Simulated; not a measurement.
Input file for the program:

Input:
```yaml
crystal:
  lattice:
    - [3.5279741644, 0.0, 0.0]
    - [0.0, 3.5279741644, 0.0]
    - [0.0, 0.0, 9.3096590506]
  atoms:
    - { symbol: Hf, position: [0.0, 0.5, 0.7712043432] }
    - { symbol: Hf, position: [0.5, 0.0, 0.2287956568] }
    - { symbol: Si, position: [0.0, 0.0, 0.0] }
    - { symbol: Si, position: [0.5, 0.5, 0.0] }
    - { symbol: Se, position: [0.5, 0.0, 0.6482496477] }
    - { symbol: Se, position: [0.0, 0.5, 0.3517503523] }
kpoints:
  mp_grid: { grid: [12, 12, 5] }
hamiltonian:
  xc: r2scan
  pseudopotentials: { kind: paw }
scf:
  occupations: { method: gaussian, width: 0.05 }
relax:
  f_tol: 0.01
  max_steps: 60
  cell: { stress_tol: 0.015 }
output: { eigenvalues: true }
```

Output (shortened):

```
Pseudopotential: Hf, paw, valence charge 26
Pseudopotential: Si, paw, valence charge 4
Pseudopotential: Se, paw, valence charge 16
Functional definition: r2SCAN
Crystal: 6 atoms, lattice volume = 115.874 Å³
Basis set: ecut = 500 eV, 2993 PW (Γ), exchange–correlation on 108×108×288 points (64 copies of the dense FFT grid, shifted against one another)
Bands: 56, of which v1, the nominal top of the filled ones, is band 46 counted from 1 (45 counted from 0)
Symmetry: 16 space group operations
Space group: P4/nmm (ITA 129), of the structure as read, at distance tolerance 4.9e-5 Å
k-points: 84 of 720
the last iteration of the SCF fills more bands at one k-point than at another …
SCF 1 converged in 8 iterations: F = -43707.112373 eV  dr2 = 7.95e-8
relax step   1: F+E_penalty+E_count = -43707.11237308 eV  Δ(F+E_penalty+E_count) = +0.000e0 eV  max|allowed force component| = 2.116e-2 eV/Å  Δτ_max = 0.0000 Å  P = -0.058 GPa  Ω = 115.874 Å³  (8 SCF iters, dr2 threshold 1.00e-7 eV, accepted)
Crystal: 6 atoms, lattice volume = 115.828 Å³
the last iteration of the SCF fills more bands at one k-point than at another …
SCF 2 converged in 6 iterations: F = -43707.112222 eV  dr2 = 3.25e-8
relax step   2: F+E_penalty+E_count = -43707.11222205 eV  Δ(F+E_penalty+E_count) = +1.510e-4 eV  max|allowed force component| = 4.524e-2 eV/Å  Δτ_max = 0.0041 Å  P = +0.117 GPa  Ω = 115.828 Å³  energy of the carried Pulay correction = +2.872e-6 eV  (6 SCF …
Crystal: 6 atoms, lattice volume = 115.817 Å³
the last iteration of the SCF fills more bands at one k-point than at another …
SCF 3 converged in 10 iterations: F = -43707.112411 eV  dr2 = 9.04e-13
relax step   3: F+E_penalty+E_count = -43707.11241068 eV  Δ(F+E_penalty+E_count) = -3.760e-5 eV  max|allowed force component| = 5.800e-3 eV/Å  Δτ_max = 0.0007 Å  P = -0.005 GPa  Ω = 115.817 Å³  energy of the carried Pulay correction = +3.570e-6 eV  (10 SCF iters, accepted)
Crystal: 6 atoms, lattice volume = 115.830 Å³
the last iteration of the SCF fills more bands at one k-point than at another …
SCF 4 converged in 7 iterations: F = -43707.112412 eV  dr2 = 3.99e-10
relax step   4: F+E_penalty+E_count = -43707.11241201 eV  Δ(F+E_penalty+E_count) = -1.329e-6 eV  max|allowed force component| = 3.699e-3 eV/Å  Δτ_max = 0.0013 Å  P = +0.003 GPa  Ω = 115.830 Å³  energy of the carried Pulay correction = +2.718e-6 eV  (7 SCF …
Crystal: 6 atoms, lattice volume = 115.830 Å³
the last iteration of the SCF fills more bands at one k-point than at another …
SCF 5 converged in 6 iterations: F = -43707.112410 eV  dr2 = 1.99e-12
relax step   5: F+E_penalty+E_count = -43707.11241040 eV  Δ(F+E_penalty+E_count) = +1.609e-6 eV  max|allowed force component| = 3.709e-3 eV/Å  Δτ_max = 0.0000 Å  P = +0.003 GPa  Ω = 115.830 Å³  stress off target by 1.31e-2 GPa  SCF on the basis re-selected at …
SCF converged after 6 iterations
Stability not checked: this state was not tested for a lower state beside it, because too few of the mixer's solves of this state at the end of the SCF gave a …
Free energy (F): -43707.112410 eV
Harris-Foulkes:  -43707.112410 eV  (|F-HF|=1.46e-11)
Internal energy: -43707.112149 eV  (E = F + TS)
E sigma→0 (E₀):  -43707.112279 eV
Entropy (-TS):   -0.000262 eV (-0.044 meV/atom)
Fermi energy:    14.211253 eV
--- Per-component energies (eV) ---
  E_band       = -832.952736
  E_kinetic    = 1170.396508
  E_local      = -17572.549080  (includes V_loc(G=0)·N_el)
  E_nonlocal   = -3639.936252
  E_hartree    = 8404.743975
  E_xc         = -869.953238
  E_vxc        = -902.337889  (∫ρ·V_xc dr)
  E_paw        = -18789.879573  (= ΣΔE_a)
  E_vpaw       = 3259.069061  (= ΣTr[D̂ρ^β])
  E_aug_tail   = -0.000415  (compensation charges beyond the density's cutoff)
  E_vtau       = 42.917286  (kinetic-family band-sum trace: ∫τ·v_τ [+ j·A + Jᵃ·Aᵃ] dr)
  E_ewald      = -12406.894712
  E_core_change = -3.039363  (= ΣΔE_core)
  E_smearing   = -0.000262  (= −TS)
  E_closure    =  0.000000  (closes the sum)
  Σ components = -43707.112410   (vs F -43707.112410, Δ=0.00e0)
--- Forces (eV/Å), atoms counted from 1 ---
  atom   1  Hf     0.00000000     0.00000000    -0.00004718
  atom   2  Hf     0.00000000     0.00000000     0.00004718
  atom   3  Si     0.00000000     0.00000000     0.00000000
  atom   4  Si     0.00000000     0.00000000     0.00000000
  atom   5  Se     0.00000000     0.00000000    -0.00370877
  atom   6  Se     0.00000000     0.00000000     0.00370877
  max |Σ_I F_I| component: 4.34e-19 eV/Å
--- Stress (GPa, compression-positive) ---
       -0.001725       0.000000       0.000000
        0.000000      -0.001725       0.000000
        0.000000       0.000000       0.013135
  P = ⅓ Tr σ = 0.0032 GPa (0.032 kbar)
--- Band table (eV; the first three rows and the last of 84) ---
  k-point 0: bands = ["-50.1173", "-50.1173", "-34.5832", "-34.5830", "-34.5757", "-34.5756", "-34.5617", "-34.5617", "-34.5612", "-34.5612", "-34.5551", "-34.5550", "-18.2203", "-18.2082", "-18.0536", "-18.0536", "-18.0528", "-18.0528", "-0.8943", "-0.2955", …
  k-point 1: bands = ["-50.1173", "-50.1173", "-34.5832", "-34.5830", "-34.5757", "-34.5756", "-34.5617", "-34.5617", "-34.5612", "-34.5612", "-34.5551", "-34.5550", "-18.2200", "-18.2085", "-18.0536", "-18.0536", "-18.0528", "-18.0528", "-0.8668", "-0.3401", …
  k-point 2: bands = ["-50.1173", "-50.1173", "-34.5832", "-34.5830", "-34.5757", "-34.5756", "-34.5617", "-34.5617", "-34.5612", "-34.5612", "-34.5551", "-34.5550", "-18.2194", "-18.2090", "-18.0536", "-18.0536", "-18.0529", "-18.0529", "-0.8107", "-0.4227", …
  k-point 83: bands = ["-50.1071", "-50.1071", "-34.5840", "-34.5840", "-34.5725", "-34.5725", "-34.5623", "-34.5623", "-34.5616", "-34.5616", "-34.5539", "-34.5539", "-18.2009", "-18.2009", "-18.1988", "-18.1988", "-18.1690", "-18.1690", "0.5626", "0.5626", …
--- Relaxed structure (4 steps of the walk, 3 accepted, 1 SCFs on fresh bases) ---
  F+E_penalty+E_count = -43707.11241040 eV   max|allowed force component| = 3.709e-3 eV/Å   (the final SCF, on the basis selected at the relaxed cell)
  cell:  # Å, volume = 115.8303 Å³
    - [3.5282619023572486, 0.0, 0.0]
    - [0.0, 3.5282619023572486, 0.0]
    - [0.0, 0.0, 9.304660960008334]
  atoms:
    - { symbol: Hf, position: [0.0, 0.5, 0.771283085373917] }
    - { symbol: Hf, position: [0.5, 0.0, 0.22871691462608282] }
    - { symbol: Si, position: [0.0, 2.9593434255132213e-54, 0.0] }
    - { symbol: Si, position: [0.5, 0.5, 0.0] }
    - { symbol: Se, position: [0.5, 0.0, 0.6483166128801804] }
    - { symbol: Se, position: [0.0, 0.5, 0.3516833871198196] }
```

Cost: roughly 4 core-minutes on shared cores.

The workflow started from a Materials Project entry (that database holds measured and hypothetical structures alike); the Crystallography Open Database files this formula in space group No. 129, but the cells were not matched. Whether it is the stable phase at ambient conditions was not checked. Symmetry was held in the r²SCAN relaxation; whether a distortion lowers the energy is not shown. No spin polarisation was allowed. Scalar-relativistic: spin–orbit coupling is off unless named, which matters more the heavier the elements.

Potentials: the later of the program's two PAW sets.

The program is a plane-wave DFT code.
